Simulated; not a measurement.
According to r²SCAN (plane waves, PAW), Ca3PN in the anti-perovskite structure (Pm-3m) relaxes to a = 4.699 Å. P has 12 nearest neighbours from 3.32 Å (cuboctahedral); N has 6 nearest neighbours from 2.35 Å (octahedral). Against the elements it lies at -1.22 eV/atom, with no fitted shifts.

It is gapped at this level: 1.14 eV (direct). The valence maximum lies at Γ and the conduction minimum at Γ. The screened hybrid HSE06 puts the gap at 1.63 eV.

An equation-of-state fit gives a bulk modulus of 68.6 GPa. Bader charges are Ca +1.40, P -2.15, N -2.05 e.

The first step of the workflow began from a Materials Project structure, measured or hypothetical; the Crystallography Open Database files this formula in space group No. 221, but the cells were not matched. Whether it is the stable phase at ambient conditions was not checked. The r²SCAN relaxation kept the symmetry of its start; whether a distortion lowers the energy is not shown. The references are the lowest solids computed at this level, not always the standard phases (solids in place of the gases).

Potentials: the later of the program's two PAW sets.
